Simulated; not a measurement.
**Stress against strain in LaTe**

```
CELL_PARAMETERS angstrom
0.00000 3.21100 3.21100
3.21100 0.00000 3.21100
3.21100 3.21100 0.00000
ATOMIC_POSITIONS crystal
La 0.00000 0.00000 0.00000
Te 0.50000 0.50000 0.50000
```

Atom numbers follow the list: La1, Te2.

The cell is COD entry 1537884, as deposited and not checked against the literature; nothing was relaxed.

Spin–orbit coupling is left out, though it moves levels of the heavy atoms by tenths of an eV or more.

Method: DFT, LDA, all-electron LAPW, scalar-relativistic.

The runs use a Γ-centred 10×10×10 k mesh, Fermi–Dirac smearing of 0.08 eV, basis error target 1 meV/atom, no spin polarisation.

The strain is applied along the Cartesian axes of the cell as listed (γ is the engineering shear, twice εxy = εyz = εzx). Fractional coordinates are held (clamped ions).

σ is the change of stress from the unstrained cell, whose pressure is -2.14 GPa (positive in compression); in σ tension is positive, so slopes are stress–strain coefficients at that pressure. In a metal the k mesh adds noise.

Only quantities that a quadratic follows smoothly over the whole series are listed; rougher ones are left out.

```tsv
γ	σxy (GPa)
-0.0200	-0.20
0.0000	0.00
0.0100	0.09
0.0200	0.17
```

Fit the series and read off the stiffness at zero strain.

Least-squares fits y = p0 + p1 x + p2 x² to the rows give σxy (GPa): p1 = 9.26, p2 = -39. So C44 (clamped ions) = 9 GPa.

One run, at γ = -0.0100, is withheld. Predict its row.

The fits give -0.10; the run gave -0.09.

Run times: 5 timed runs behind this (inputs of 2 atoms) needed 26 to 34 s of wall time each (median 31 s), on one thread of Arm Neoverse V1 or Arm Neoverse V2. Launch command: `dft run input.yaml --threads 1 --pin off --max-ram 3072MiB --backend cpu --events-out ev --progress --plain --runs-dir out`. The hosts were shared with other jobs. The program was a development build.
